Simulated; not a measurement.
SiC3 in space group P-4m2 (No. 115; C on 1a, C on 2g, Si on 1c) at seven volumes, DFT-PBE with PAW potentials, shape and atoms relaxed at each. One row is withheld.

```json
[
 {"V (Å³/atom)": "7.350", "P (GPa)": "?", "gap on the k-mesh (eV)": "?"},
 {"V (Å³/atom)": "7.592", "P (GPa)": "19.12", "gap on the k-mesh (eV)": "1.23"},
 {"V (Å³/atom)": "7.834", "P (GPa)": "8.85", "gap on the k-mesh (eV)": "1.30"},
 {"V (Å³/atom)": "8.077", "P (GPa)": "0.00", "gap on the k-mesh (eV)": "1.37"},
 {"V (Å³/atom)": "8.319", "P (GPa)": "-7.65", "gap on the k-mesh (eV)": "1.43"},
 {"V (Å³/atom)": "8.561", "P (GPa)": "-14.23", "gap on the k-mesh (eV)": "1.49"},
 {"V (Å³/atom)": "8.804", "P (GPa)": "-19.89", "gap on the k-mesh (eV)": "1.54"}
]
```

Fit the shown pressures and predict the withheld one.

Third-order Birch–Murnaghan: P = (3/2)B₀(x^(7/2) − x^(5/2))[1 + (3/4)(B′ − 4)(x − 1)] with x = (V₀/V)^(2/3). Least squares on the six rows gives V₀ = 8.076 Å³/atom, B₀ = 273.6 GPa, B′ = 3.96. At V = 7.350, x = 1.0648 and P = 31.06 GPa. The run itself gave 31.03 GPa.

Do the same for the gap.

A parabola in y = ln(V/V₀) gives E_g = 1.37 + (2.1)y + (-2)y² eV; at y = -0.0942 that is 1.15 eV. The run gave 1.15 eV.

The start of the workflow was typed in or built on a structure type; neither database checked (COD, Materials Project) lists it. Whether it is the stable phase at ambient conditions was not checked. The cell was relaxed with PBE under the symmetry of its start; whether a distortion lowers the energy is not shown. Its formation energy is positive at this level, so the cell may be metastable or incomplete.

Potentials: the earlier of the program's two PAW sets.
